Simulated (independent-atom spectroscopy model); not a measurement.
Model calculation of the specular X-ray reflectivity by Parratt recursion with Névot-Croce roughness and Henke factors; no beam divergence or background; θ is the grazing angle of incidence, not 2θ. Photon energy 17479.3 eV (λ = 0.7093 Å).

Question: A film of WSe₂ lies on Si (density 2.33 g/cm³, roughness 0.1 nm). What thickness, density and surface roughness give this curve?

```
θ (°)  log₁₀ R
 0.08    -0.04
 0.11    -0.06
 0.14    -0.10
 0.17    -0.20
  0.2    -0.56
 0.23    -1.87
 0.26    -1.47
 0.29    -1.49
 0.32    -2.08
 0.35    -3.33
 0.38    -2.34
 0.41    -2.24
 0.44    -2.61
 0.47    -3.91
  0.5    -3.31
 0.53    -2.87
 0.56    -2.97
 0.59    -3.53
 0.62    -5.22
 0.65    -3.62
 0.68    -3.39
 0.71    -3.59
 0.74    -4.28
 0.77    -4.63
  0.8    -3.96
 0.83    -3.86
 0.86    -4.11
 0.89    -4.70
 0.92    -4.65
 0.95    -4.30
 0.98    -4.28
 1.01    -4.53
 1.04    -4.89
 1.07    -4.79
  1.1    -4.61
 1.13    -4.64
 1.16    -4.84
 1.19    -5.03
 1.22    -4.96
 1.25    -4.88
```

Answer: The curve was made with thickness 13.8 nm, density 8.97 g/cm³ and roughness 0.59 nm. In a fit the fringe spacing fixes the thickness, the fringe contrast, and the critical angle where the film's is the higher one, the density, and the decay at high angle the roughness. Three successive clear minima on this grid, from 0.89° to 1.19°, give λ/(2Δsin θ) ≈ 14 nm without a refraction correction.
